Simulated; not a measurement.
Starting cell, Ta₂O₅ (space group C2):

```yaml
crystal:
  lattice:
    - [5.80835, -4.97818, 0.00000]
    - [2.90417, 2.48909, 0.00000]
    - [-2.54075, 0.00000, 5.09676]
  atoms:
    - { symbol: Ta, position: [0.11683, 0.15029, 0.29080] }
    - { symbol: Ta, position: [0.61683, 0.15029, 0.29080] }
    - { symbol: Ta, position: [0.42486, 0.76635, 0.70920] }
    - { symbol: Ta, position: [0.92486, 0.76635, 0.70920] }
    - { symbol: O, position: [0.31572, 0.23082, 0.65453] }
    - { symbol: O, position: [0.81572, 0.23082, 0.65453] }
    - { symbol: O, position: [0.38459, 0.36856, 0.34547] }
    - { symbol: O, position: [0.88459, 0.36856, 0.34547] }
    - { symbol: O, position: [0.12338, 0.10675, 0.95252] }
    - { symbol: O, position: [0.62338, 0.10675, 0.95252] }
    - { symbol: O, position: [0.44663, 0.75325, 0.04748] }
    - { symbol: O, position: [0.94663, 0.75325, 0.04748] }
    - { symbol: O, position: [0.13351, 0.73299, 0.50000] }
    - { symbol: O, position: [0.63351, 0.73299, 0.50000] }
```

A phonon eigenvector at V = (0.5, 0.0, 0.0) is frozen into this cell: atom i moves by Q times the vector below, so Q is the largest atomic displacement, in Å. The cell is held. (q is in reciprocal vectors of the primitive cell; the cell shown is doubled to hold the pattern.)

```tsv
atom	x	y	z
Ta1	0.136	-0.024	-0.001
Ta2	-0.136	0.024	0.001
Ta3	-0.081	-0.271	-0.020
Ta4	0.081	0.271	0.020
O5	0.205	-0.771	-0.308
O6	-0.205	0.771	0.308
O7	0.289	0.303	-0.168
O8	-0.289	-0.303	0.168
O9	0.231	0.966	0.073
O10	-0.231	-0.966	-0.073
O11	-0.376	0.596	-0.197
O12	0.376	-0.596	0.197
O13	-0.588	0.024	0.809
O14	0.588	-0.024	-0.809
```

Calculation: LDA (plane waves to 420 eV, PAW, scalar-relativistic). k mesh 5×9×7 (Γ-centred), Fermi-Dirac smearing 0.05 eV. Energies are smeared free energies. Spin-orbit coupling is left out, though Ta is heavy. Ta2O5 is run without spin polarisation. Ta2O5 was relaxed with its symmetry unable to fall. This structure of Ta2O5 comes from the Materials Project and wasn't matched to a measured cell, so whether it has been observed is unchecked. ΔE is measured from the undisplaced structure.

```
Q (Å)    ΔE (meV/cell)
-------  -------------
-0.2750       withheld
-0.2292           17.3
-0.1833           -4.3
-0.1375           -9.4
-0.0917           -6.4
-0.0458           -2.0
0.0000             0.0
0.0458            -2.0
0.0917            -6.4
0.1375            -9.4
0.1833            -4.3
0.2292            17.3
0.2750        withheld
```

Fit an even polynomial form (powers 2, 4) to the given rows and predict ΔE at Q = -0.2750.

Least squares on the 11 given rows: ΔE = (-955.0)·Q² + (24470)·Q⁴, in meV/cell with Q in Å; root-mean-square residual 0.10 meV/cell. At -0.2750 the fit gives 67.7 meV/cell; the calculation gives 65.5 meV/cell, so the extrapolation is off by 2.2 (+3.4 %). The quadratic term alone would give -72.2 meV/cell: it is negative, as the undisplaced cell is unstable along this move.

(For displaced atoms, the force is minus the slope of the energy, and its curvature is a force constant, which sets phonon frequencies.)
